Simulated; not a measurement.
BeS in space group P4/nmm (No. 129; Be on 2b, S on 2c) at seven volumes, DFT-PBE+D3(BJ) with PAW potentials, shape and atoms relaxed at each. One row is withheld.

| V (Å³/atom) | P (GPa) | gap on the k-mesh (eV) |
|---|---|---|
| 13.946 | 3.51 | 2.52 |
| 14.406 | 2.01 | 2.75 |
| 14.866 | 0.89 | 2.98 |
| 15.326 | 0.00 | 3.18 |
| 15.785 | -0.61 | 3.33 |
| 16.245 | -1.02 | 3.42 |
| 16.705 | ? | ? |

Fit the shown pressures and predict the withheld one.

P = (3/2)B₀(x^(7/2) − x^(5/2))[1 + (3/4)(B′ − 4)(x − 1)] with x = (V₀/V)^(2/3). Least squares on the six rows gives V₀ = 15.338 Å³/atom, B₀ = 23.9 GPa, B′ = 9.61. At V = 16.705, x = 0.9447 and P = -1.32 GPa. The run itself gave -1.30 GPa.

Do the same for the gap.

A parabola in y = ln(V/V₀) gives E_g = 3.17 + (5.4)y + (-16)y² eV; at y = 0.0854 that is 3.52 eV. The run gave 3.50 eV.

The start of the workflow was typed in or built on a structure type; neither database checked (COD, Materials Project) lists it. COD files the formula under space group No. 216, so this cell is another polymorph or a model. Whether it is the stable phase at ambient conditions was not checked. The PBE+D3(BJ) relaxation began from an orthorhombic cell and ended in this tetragonal one; the stability of the result against distortions is not shown here. The volume moved by 23 % from the start of the relaxation.

Potentials: the earlier of the program's two PAW sets.
